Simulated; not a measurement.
InP: cubic, a = 7.3338 Å, b = 7.3338 Å, c = 7.3338 Å, α = 90.00°, β = 90.00°, γ = 90.00°.

Task: Give the spacings of the planes (-1 0 2) and (-1 2 -1) and the angle between them.

Result: d(-1 0 2) = 3.280 Å, d(-1 2 -1) = 2.994 Å, angle between normals 100.5°; both lie in the zone [-4 -3 -2].

Task: Compute d for (231) and (1 0 -1) and their interplanar angle.

Result: d(231) = 1.960 Å, d(1 0 -1) = 5.186 Å, angle between normals 79.1°; both lie in the zone [-1 1 -1].

Task: Compute d for (322) and (0 3 -1) and their interplanar angle.

Result: d(322) = 1.779 Å, d(0 3 -1) = 2.319 Å, angle between normals 72.1°; both lie in the zone [-8 3 9].

The structure was relaxed: PBE, not spin-polarised, no dispersion term. These elements were put into this structure type; it need not be a real phase. Worked out with spglib and pymatgen to 0.01 Å.
